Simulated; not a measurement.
Relaxation of a relaxed Zr cell displaced along its unstable phonon at q = (½, 0, 0) of its primitive reciprocal cell (83i cm⁻¹), largest move 0.15 Å; 2 atoms in the cell, which starts as Cmcm (No. 63), oS4; a = 3.5735 Å, b = 5.0537 Å, c = 5.0537 Å, α = 90.00°, β = 90.00°, γ = 90.00°. Computed with PBE (plane waves to 420 eV, PAW, scalar-relativistic). Γ-centred k-mesh 13×13×13 on the run's cell (coarser than for final values), Fermi–Dirac smearing 0.05 eV. This is the first round of the run.

The optimiser's lines from the output (shortened; P is positive under compression):

```
relax step   1: F+E_penalty+E_count = -8367.61090124 eV  Δ(F+E_penalty+E_count) = +0.000e0 eV  max|allowed force component| = 1.395e-1 eV/Å  Δτ_max = 0.0000 Å  P = +0.573 GPa  Ω = 45.632 Å³  (6 SCF iters, dr2 threshold 1.00e-7 eV, accepted)
relax step   2: F+E_penalty+E_count = -8367.65475100 eV  Δ(F+E_penalty+E_count) = -4.385e-2 eV  max|allowed force component| = 4.015e-2 eV/Å  Δτ_max = 0.1102 Å  P = +0.112 GPa  Ω = 46.248 Å³  (6 SCF iters, dr2 threshold 2.00e-7 eV, accepted)
relax step   3: F+E_penalty+E_count = -8367.64932152 eV  Δ(F+E_penalty+E_count) = +5.429e-3 eV  max|allowed force component| = 1.847e-1 eV/Å  Δτ_max = 0.1282 Å  P = +0.173 GPa  Ω = 46.717 Å³  (6 SCF iters, dr2 threshold 2.00e-7 eV, rejected (line search))
relax step   4: F+E_penalty+E_count = -8367.67133334 eV  Δ(F+E_penalty+E_count) = -1.658e-2 eV  max|allowed force component| = 2.622e-2 eV/Å  Δτ_max = 0.0290 Å  P = -0.081 GPa  Ω = 46.494 Å³  (8 SCF iters, accepted)
relax step   5: F+E_penalty+E_count = -8367.68434954 eV  Δ(F+E_penalty+E_count) = -1.302e-2 eV  max|allowed force component| = 2.888e-3 eV/Å  Δτ_max = 0.0365 Å  P = +0.693 GPa  Ω = 46.286 Å³  (6 SCF iters, dr2 threshold 2.00e-7 eV, accepted)
relax step   6: F+E_penalty+E_count = -8367.71743323 eV  Δ(F+E_penalty+E_count) = -3.308e-2 eV  max|allowed force component| = 2.544e-2 eV/Å  Δτ_max = 0.0463 Å  P = -0.483 GPa  Ω = 47.050 Å³  (6 SCF iters, dr2 threshold 2.00e-7 eV, accepted)
relax step   7: F+E_penalty+E_count = -8367.71913385 eV  Δ(F+E_penalty+E_count) = -1.701e-3 eV  max|allowed force component| = 3.144e-2 eV/Å  Δτ_max = 0.0559 Å  P = +0.614 GPa  Ω = 46.463 Å³  (6 SCF iters, dr2 threshold 2.00e-7 eV, accepted)
relax step   8: F+E_penalty+E_count = -8367.70877000 eV  Δ(F+E_penalty+E_count) = +1.036e-2 eV  max|allowed force component| = 3.386e-2 eV/Å  Δτ_max = 0.0188 Å  P = +1.932 GPa  Ω = 45.805 Å³  (6 SCF iters, dr2 threshold 2.00e-7 eV, rejected (line search))
relax step   9: F+E_penalty+E_count = -8367.72418330 eV  Δ(F+E_penalty+E_count) = -5.049e-3 eV  max|allowed force component| = 3.650e-2 eV/Å  Δτ_max = 0.0204 Å  P = -1.429 GPa  Ω = 47.516 Å³  (8 SCF iters, accepted)
relax step  10: F+E_penalty+E_count = -8367.72866905 eV  Δ(F+E_penalty+E_count) = -4.486e-3 eV  max|allowed force component| = 1.091e-3 eV/Å  Δτ_max = 0.0247 Å  P = +0.475 GPa  Ω = 46.561 Å³  (5 SCF iters, dr2 threshold 2.00e-7 eV, accepted)
relax step  11: F+E_penalty+E_count = -8367.72907545 eV  Δ(F+E_penalty+E_count) = -4.064e-4 eV  max|allowed force component| = 5.439e-5 eV/Å  Δτ_max = 0.0025 Å  P = +0.019 GPa  Ω = 46.789 Å³  (3 SCF iters, dr2 threshold 2.00e-7 eV, accepted)
relax step  12: F+E_penalty+E_count = -8367.72907764 eV  Δ(F+E_penalty+E_count) = -2.193e-6 eV  max|allowed force component| = 2.171e-5 eV/Å  Δτ_max = 0.0001 Å  P = -0.000 GPa  Ω = 46.797 Å³  (3 SCF iters, dr2 threshold 5.54e-9 eV, accepted)
relax step  13: F+E_penalty+E_count = -8367.72917592 eV  Δ(F+E_penalty+E_count) = -9.828e-5 eV  max|allowed force component| = 5.189e-6 eV/Å  Δτ_max = 0.0000 Å  P = +0.002 GPa  Ω = 46.797 Å³  stress off target by 6.71e-3 GPa  SCF on the basis re-selected at this cell (its energy is not comparable with the rows above)  (5 SCF iters)
```

From the first to the last row the energy changes by -0.06 eV/atom and the volume by +2.6 %. The last row is marked as not comparable with the walk above it, whose basis was carried along; it does compare with step 1, since both stand on a basis selected at the nominal cutoff for their own cell.

Steps 3, 8 were rejected by the optimiser.

Later rounds, restarted from the end of this one on a renewed k-mesh, logged 4 more steps and released under 0.01 eV/atom more. The final structure after all rounds: P6₃/mmc (No. 194), hP2, hcp (Mg type); a = b = 3.2316 Å, c = 5.1736 Å, α = β = 90.00°, γ = 120.00°. Between re-selections the logged energies stand on a plane-wave basis carried along with the cell. No spin polarisation in the result.

The run could not lose the symmetry of its start.

Of the parent cell (Im-3m (No. 229)): This is a known allotrope of Zr, reached from a generated start. Known forms of Zr include space group No. 194.
